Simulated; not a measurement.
Re:
```
Re
1.0
    2.57406     0.00000     0.00000
   -1.28703     2.22920     0.00000
    0.00000     0.00000    26.00000
Re
1
Direct
  0.00000   0.00000   0.50000
```
Free-standing layer in the xy plane with vacuum along z and no interaction between images.

Relaxed with PBE. Special points in fractions of this cell's reciprocal vectors: Γ (0.000, 0.000, 0.000); M (0.500, 0.000, 0.000); K (0.333, 0.333, 0.000).

Problem. List the band energies nearest the Fermi level at these points for PBE in a plane-wave PAW code.

Solution. In eV from the Fermi level; about four levels below and three above (degenerate sets whole), none deeper than 8.9 eV; … stands for higher levels left out; points with the same levels are listed once.

```json
[
 {"k": "Γ", "below": "-7.78 -2.48 -1.26 -1.26", "above": "0.42 2.95 2.95"},
 {"k": "M", "below": "-6.08 -3.76", "above": "0.45 1.54 3.41"},
 {"k": "K", "below": "-2.06 -2.06 -1.83 -1.83", "above": "0.81 …"}
]
```

Space group P6/mmm (flat triangular-type). The layer was typed in or built on a layer type; whether it exists free-standing was not checked. It is flat by the symmetry kept. The cell was relaxed with PBE under the symmetry of its start; its stability against distortions is not shown here. The workflow began spin-polarised and lost its moments. The levels are those of the non-magnetic state. The cell computed holds one atom, so no antiferromagnetic order was within reach. Scalar-relativistic: spin–orbit coupling is off unless named, which matters more the heavier the elements.

Potentials: the later of the program's two PAW sets.
